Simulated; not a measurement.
Relaxed CdI₂ (CdI2 type):

```yaml
crystal:
  lattice:
    - [4.24651, 0.00000, 0.00000]
    - [-2.12326, 3.67759, 0.00000]
    - [0.00000, 0.00000, 6.89622]
  atoms:
    - { symbol: Cd, position: [0.00000, 0.00000, 0.00000] }
    - { symbol: I, position: [0.33333, 0.66667, 0.24938] }
    - { symbol: I, position: [0.66667, 0.33333, 0.75062] }
```

In this cell atom 2 (I, nearest neighbour Cd at 2.995 Å; its periodic images, 4.2 Å or more away, move with it) is moved by s along Cartesian [111], unit vector (0.577, 0.577, 0.577); all other atoms and the cell stay fixed.

Computed with r2SCAN+rVV10 (plane waves to 500 eV, PAW, scalar-relativistic). k mesh 7×7×4 (Γ-centred), Fermi-Dirac smearing 0.05 eV. The energy includes the smearing's −TS. CdI2 was relaxed with its symmetry unable to fall. Spin-orbit coupling is left out, though I is heavy. The zero of ΔE is the undisplaced structure.

```tsv
s (Å)	ΔE (meV/cell)
-0.300	129.9
-0.240	79.3
-0.180	42.5
-0.120	18.0
-0.060	4.3
0.000	0.0
0.060	3.9
0.120	14.9
0.180	32.2
0.240	withheld
0.300	81.9
```

### Question
Fit a polynomial form (powers 2, 3, 4) to the given rows and predict ΔE at s = 0.240.

### Answer
Least squares on the 10 given rows: ΔE = (1139)·s² + (-888.8)·s³ + (421.7)·s⁴, in meV/cell with s in Å; root-mean-square residual 0.03 meV/cell. At 0.240 the fit gives 54.7 meV/cell; the calculation gives 54.7 meV/cell, the same to the digits shown. The quadratic term alone would give 65.6 meV/cell.

(For displaced atoms, the force is minus the slope of the energy, and its curvature is a force constant, which sets phonon frequencies.)
